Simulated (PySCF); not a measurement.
A molecule has these computed properties:

```
Quantity                                                                                              Result
------------------------------------------------------------------------------------------------  ----------
mean static polarisability (PBE0/def2-TZVPD, PySCF; gas phase, geometry B3LYP-D3(BJ)/def2-TZVP)   66.5 bohr³
highest occupied level (PBE0/def2-TZVPD, PySCF; gas phase, geometry B3LYP-D3(BJ)/def2-TZVP)         -7.54 eV
orbital gap (ωB97X/def2-TZVPD, PySCF; gas phase, geometry B3LYP-D3(BJ)/def2-TZVP)                   10.26 eV
dipole moment (PBE0/def2-TZVPD, PySCF; gas phase, geometry B3LYP-D3(BJ)/def2-TZVP)                    1.33 D
highest occupied level (ωB97X/def2-TZVPD, PySCF; gas phase, geometry B3LYP-D3(BJ)/def2-TZVP)        -9.73 eV
mean static polarisability (ωB97X/def2-TZVPD, PySCF; gas phase, geometry B3LYP-D3(BJ)/def2-TZVP)  65.9 bohr³
orbital gap (PBE0/def2-TZVPD, PySCF; gas phase, geometry B3LYP-D3(BJ)/def2-TZVP)                     6.40 eV
dipole moment (ωB97X/def2-TZVPD, PySCF; gas phase, geometry B3LYP-D3(BJ)/def2-TZVP)                   1.34 D
```

### Question
Which substance is it?
(A) HIMg (SMILES [MgH][I])
(B) ClFMg (SMILES [F][Mg][Cl])
(C) CF2I (SMILES F[C](F)I, multiplicity 2)
(D) H2Mg (SMILES [MgH2])

### Answer
A, HIMg (SMILES [MgH][I]). The others differ: H2Mg (SMILES [MgH2]) has dipole moment 0.00 D (ωB97X/def2-TZVPD, PySCF; gas phase, geometry PBE0-D3(BJ)/def2-TZVPD) and dipole moment 0.00 D (PBE0/def2-TZVPD, PySCF; gas phase, geometry PBE0-D3(BJ)/def2-TZVPD); CF2I (SMILES F[C](F)I, multiplicity 2) has dipole moment 0.40 D (PBE0/def2-TZVPD, PySCF; gas phase, geometry B3LYP-D3(BJ)/def2-SVP) and mean static polarisability 52.3 bohr³ (PBE0/def2-TZVPD, PySCF; gas phase, geometry B3LYP-D3(BJ)/def2-SVP); ClFMg (SMILES [F][Mg][Cl]) has dipole moment 0.06 D (PBE0/def2-TZVPD, PySCF) and mean static polarisability 33.5 bohr³ (PBE0/def2-TZVPD, PySCF).
